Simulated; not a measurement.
CdS (zinc blende, F-43m) under volume change, the unnamed program at the LDA level (PAW), scaled uniformly.

```tsv
V (Å³/atom)	E − E(relaxed) (meV/atom)	P (GPa)	gap on the k-mesh (eV)
21.699	48.9	7.97	1.13
22.414	20.5	4.86	1.07
23.129	4.8	2.23	1.01
23.845	0.0	0.00	0.95
24.560	4.3	-1.88	0.89
25.275	16.3	-3.47	0.82
25.991	34.9	-4.81	0.76
```

### Question
What does a third-order Birch–Murnaghan fit give for V₀, B₀ and B′?

### Answer
V₀ = 23.85 Å³/atom, B₀ = 68.0 GPa, B′ = 4.6.

### Question
How does the gap respond to pressure near equilibrium?

### Answer
dE_g/d ln V ≈ -2.1 eV, so dE_g/dP = −(dE_g/d ln V)/B₀ ≈ 30 meV/GPa (for the gap sampled on this mesh).

The cell was relaxed with LDA under the symmetry of its start; phonons on a q-mesh show no instability. Spin–orbit coupling is left out wherever it is not named.

Potentials: the later of the program's two PAW sets.
